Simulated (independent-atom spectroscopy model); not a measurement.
## X-ray reflectivity of GaAs / Si

Model calculation of the specular X-ray reflectivity by Parratt recursion with Névot-Croce roughness and Henke factors; no beam divergence or background; θ is the grazing angle of incidence, not 2θ. Photon energy 6930.3 eV; layers from the top.

```
layer  density (g/cm³)  thickness (nm)  roughness of its top (nm)
 GaAs             4.78            9.87                       0.18
   Si             2.33       substrate                       0.64
```

```
θ (°)  log₁₀ R
  0.1    -0.01
 0.15    -0.02
  0.2    -0.03
 0.25    -0.05
  0.3    -0.24
 0.35    -0.45
  0.4    -0.71
 0.45    -1.04
  0.5    -1.45
 0.55    -1.94
  0.6    -2.43
 0.65    -2.57
  0.7    -2.44
 0.75    -2.36
  0.8    -2.37
 0.85    -2.46
  0.9    -2.61
 0.95    -2.82
    1    -3.09
 1.05    -3.38
  1.1    -3.53
 1.15    -3.50
  1.2    -3.40
 1.25    -3.34
  1.3    -3.34
 1.35    -3.40
  1.4    -3.51
 1.45    -3.66
  1.5    -3.85
 1.55    -4.02
  1.6    -4.12
 1.65    -4.11
  1.7    -4.06
 1.75    -4.02
  1.8    -4.02
 1.85    -4.06
  1.9    -4.13
 1.95    -4.24
    2    -4.36
 2.05    -4.48
```

The reflectivity stays below one half from 0.35° on. Away from its ends the grid shows 3 minima deeper than 0.02 in log₁₀ R, and log₁₀ R is -4.5 at 2.05°.
